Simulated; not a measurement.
input.yaml:

```yaml
crystal:
  lattice:
    - [0.0, 2.7942658522, 2.7942658522]
    - [2.7942658522, 0.0, 2.7942658522]
    - [2.7942658522, 2.7942658522, 0.0]
  atoms:
    - { symbol: Th, position: [0.5, 0.5, 0.5] }
    - { symbol: S, position: [0.0, 0.0, 0.0] }
basis:
  ecutwfc: 420
  ecutrho_ratio: 4
kpoints:
  mp_grid: { grid: [10, 10, 10] }
hamiltonian:
  xc: lda
scf:
  occupations: { method: gaussian, width: 0.05 }
output:
  forces: true
  stress: true
  eigenvalues: true
```

Launched as:
```sh
dft run input.yaml --threads 4 --pin off --max-ram 4096MiB --backend cpu --events-out ev --progress --plain --runs-dir out
```

The start was a prototype's sites filled with these elements; the Crystallography Open Database holds the compound in this structure.

The output:

```
Pseudopotentials: kind: paw
Pseudopotential: Th, paw, valence charge 12, recommended cutoff 420 eV (normal), Th.paw
Pseudopotential: S, paw, valence charge 6, recommended cutoff 420 eV (normal), S.paw
Crystal: 2 atoms, lattice volume = 43.635 Å³
Basis set: ecut = 420 eV, 869 PW (Γ)
Bands: 13, of which v1, the nominal top of the filled ones, is band 9 counted from 1 (8 counted from 0)
Symmetry: 48 space group operations
Space group: Fm-3m (ITA 225), of the structure as read, at distance tolerance 3.5e-5 Å
k-points: 47 of 1000
Initial density: superposition of atomic densities (neutral atoms: chi_scale 0, normalization atom), corrected by the library's trained network
Initial wavefunctions: pseudopotential atomic-orbital guess
Functional: x = slater, c = lda
```

SCF trace (energy estimate counted from the last row):
| iteration | ΔE (eV) | density residual (eV) |
| --- | --- | --- |
| 1 | -1.9e-03 | 3.14e-3 |
| 2 | -2.8e-05 | 5.64e-4 |
| 3 | -3.6e-05 | 1.85e-4 |
| 4 | -1.0e-06 | 9.59e-6 |
| 5 | 0.000 | 1.55e-7 |
| 6 | 0.000 | 1.51e-9 |

```
SCF 1 converged in 6 iterations: F = -13745.900474 eV  dr2 = 1.51e-9
SCF converged after 6 iterations
Free energy (F): -13745.900474 eV
E sigma→0 (E₀):  -13745.899769 eV
Entropy (-TS):   -0.001410 eV (-0.705 meV/atom)
Fermi energy:    15.747255 eV
--- Per-component energies (eV) ---
  E_band       = 34.257093
  E_kinetic    = 341.273565
  E_local      = -364.290829  (includes V_loc(G=0)·N_el)
  E_nonlocal   = 192.486881
  E_hartree    = 95.880366
  E_xc         = -486.083636
  E_vxc        = -271.311315  (∫ρ·V_xc dr)
  E_paw        = -12260.174844  (= ΣΔE_a)
  E_vpaw       = -55.661513  (= ΣTr[D̂ρ^β])
  E_aug_tail   = 0.000000  (compensation charges beyond the density's cutoff)
  E_ewald      = -1265.384643
  E_core_change = 0.394077  (= ΣΔE_core)
  E_smearing   = -0.001410  (= −TS)
--- Forces (eV/Å), atoms counted from 1 ---
  atom   1  Th     0.00000000     0.00000000     0.00000000
  atom   2  S      0.00000000     0.00000000     0.00000000
--- Stress (GPa, compression-positive) ---
        2.891752       0.000000       0.000000
        0.000000       2.891752       0.000000
        0.000000       0.000000       2.891752
  P = ⅓ Tr σ = 2.8918 GPa (28.918 kbar)
```

In short (LDA): pressure 2.9 GPa, gap on the mesh zero (metallic).

Total energies depend on the potentials used, so only differences within one code and one set of settings carry meaning.

For elements this heavy, spin–orbit coupling would shift levels and gaps; it isn't included here.

Cost: of two timed runs behind this (LDA single point; inputs of 2 atoms), the shorter took 1.2 s of wall time and the longer 4.1 s, on 4 threads (processor not recorded). The program was a development build.
